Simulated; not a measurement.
# CaSe as a free-standing sheet: computed properties

CaSe:
```
CELL_PARAMETERS angstrom
      4.89841     0.00000     0.00000
     -2.44921     4.24215     0.00000
      0.00000     0.00000    33.00000
ATOMIC_POSITIONS crystal
  Ca 0.33333 0.66667 0.45967
  Se 0.66667 0.33333 0.45190
  Se 0.33333 0.66667 0.54810
  Ca 0.66667 0.33333 0.54033
```
The layer is periodic in x and y and isolated along z.

Method: PBE (plane waves, PAW). Lattice and atoms are relaxed at this level; other levels are named.

**Structure**

```yaml
In-plane lattice: a = 4.898 Å
distance_between_the_outermost_nuclei: 3.17 Å
```

**Electronic structure**

```yaml
band_gap: 3.37 eV (indirect)
valence_band_maximum: on the K–Γ line, 58 % of the way from K
conduction_band_minimum: at Γ
Ionisation potential (Kohn–Sham): 5.54 eV
Electron affinity (Kohn–Sham): 2.17 eV
Electron effective mass, in the valley at Γ: 0.40 mₑ
Hole effective mass, in the valley on the K–Γ line, 58 % of the way from K: 7.9 along x, 4.5 along y (mₑ)
Electron effective mass with spin–orbit coupling, in the valley at Γ: 0.40 mₑ
Hole effective mass with spin–orbit coupling, in the valley on the K–Γ line, 56 % of the way from K: 11 along x, 5.0 along y (mₑ)
Gap with spin–orbit coupling: 3.34 eV
```

Space group P-3m1. The layer was typed in or built on a layer type; whether it exists free-standing was not checked. The PBE relaxation kept the symmetry of its start; whether a distortion lowers the energy is not shown. The hole masses are for a valley whose K–Γ line runs oblique to both x and y, so they are not its principal (heaviest and lightest) masses. Spin–orbit coupling is left out wherever it is not named.

Potentials: the later of the program's two PAW sets.
